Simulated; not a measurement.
Formation energies at 0 K from the unnamed program at the PBE level (PAW), against the elements in the same set-up, with no fitted corrections:

```tsv
phase	ΔH_f (eV/atom)
SrPd2, cubic Laves (MgCu2 type)	-0.636
SrPd5, P6/mmm (Sr on 1a, Pd on 2c, Pd on 3g)	-0.371
```

Task: Is SrPd, Cmcm (Sr on 4c, Pd on 4c) stable against these phases and the elements? Estimate its formation energy too.

Result: Its ΔH_f is -0.599 eV/atom. The lowest competing mixture is 0.75 SrPd2 + 0.25 Sr (fractions of atoms) at -0.477 eV/atom, so it lies 122 meV/atom below it and is stable within this set. The full set behind this holds at least three quarters of the ordered compounds of these elements in the selection from the Crystallography Open Database that was checked; others could change the result.

Standing as an ambient phase not checked: SrPd, Cmcm (Sr on 4c, Pd on 4c); SrPd2, cubic Laves (MgCu2 type); SrPd5, P6/mmm (Sr on 1a, Pd on 2c, Pd on 3g). All cells were relaxed under the symmetry of their starts (and spin orders); stability against distortions was not tested throughout. Rows with no word on spin ran without spin polarisation. Spin–orbit coupling is left out wherever it is not named.

Potentials: the later of the program's two PAW sets.

Formation energies count from the lowest solids of the elements computed at the same level, not from gases.
